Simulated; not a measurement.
Crystals of one structure type (rock salt), relaxed and computed with an electronic-structure code at the PBE level (PAW).

```csv
crystal,a (Å),ΔH_f (eV/atom),spin order and moments (μB)
TiGe,5.194,-0.47,not spin-polarised
VGe,5.021,0.10,ferromagnetic; net 0.09 per atom; largest site about 0.2
CrGe,5.015,0.34,ferromagnetic; net 1.07 per atom; largest site about 2.5
MnGe,5.062,0.18,ferromagnetic; net 1.49 per atom; largest site about 3.3
CoGe,4.815,0.24,moments vanished
ZrGe,5.479,-0.75,not spin-polarised
GePd,5.215,-0.12,not spin-polarised
GeW,5.156,0.88,not spin-polarised
```

Spin orders computed, not proven ground states: VGe, rock salt ferromagnetic; CrGe, rock salt ferromagnetic; MnGe, rock salt ferromagnetic. Constructed cells (a structure type filled with these elements, in neither database checked): TiGe, rock salt; VGe, rock salt; CrGe, rock salt; MnGe, rock salt; CoGe, rock salt; ZrGe, rock salt; GePd, rock salt; GeW, rock salt. Began spin-polarised and lost the moments: CoGe, rock salt. Unstable at this level: CrGe, rock salt; MnGe, rock salt; CoGe, rock salt. All cells were relaxed under the symmetry of their starts (and spin orders); stability against distortions was not tested throughout. Rows with no word on spin ran without spin polarisation. Spin–orbit coupling is left out wherever it is not named.

Potentials: the later of the program's two PAW sets.

Formation energies count from the lowest solids of the elements computed at the same level, not from gases.
